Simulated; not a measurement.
GaN:
```xyz
2
Lattice="0.0000 2.1097 2.1097 2.1097 0.0000 2.1097 2.1097 2.1097 0.0000" Properties=species:S:1:pos:R:3 pbc="T T T"
N      0.0000     0.0000     0.0000
Ga     2.1097     2.1097     2.1097
```

Relaxed with PBEsol. Special points in fractions of this cell's reciprocal vectors: Γ (0.000, 0.000, 0.000); X (0.500, 0.000, 0.500); U (0.625, 0.250, 0.625); K (0.375, 0.375, 0.750); L (0.500, 0.500, 0.500); W (0.500, 0.250, 0.750).

**Question.** List the band energies nearest the valence-band maximum at these points for PBEsol (plane waves, PAW).

**Answer.** In eV from the valence-band maximum; about four levels below and three above (degenerate sets whole), none deeper than 8.9 eV; … stands for higher levels left out; points with the same levels are listed once.

```
k              below        above
-  -----------------  -----------
Γ  -0.54 -0.54 -0.54       2.27 …
X  -7.25 -3.11 -3.11  0.54 7.65 …
U  -6.26 -5.83 -2.17  3.13 8.88 …
L  -8.36 -0.18 -0.18       4.61 …
W  -5.45 -5.45 -4.70  5.11 9.82 …
```

Space group Fm-3m (rock salt). This is a known high-pressure phase of the composition, computed here at zero pressure and temperature. The cell was relaxed with PBEsol under the symmetry of its start; phonons on a q-mesh show no instability. Scalar-relativistic: spin–orbit coupling is off unless named, which matters more the heavier the elements.

Potentials: the later of the program's two PAW sets.
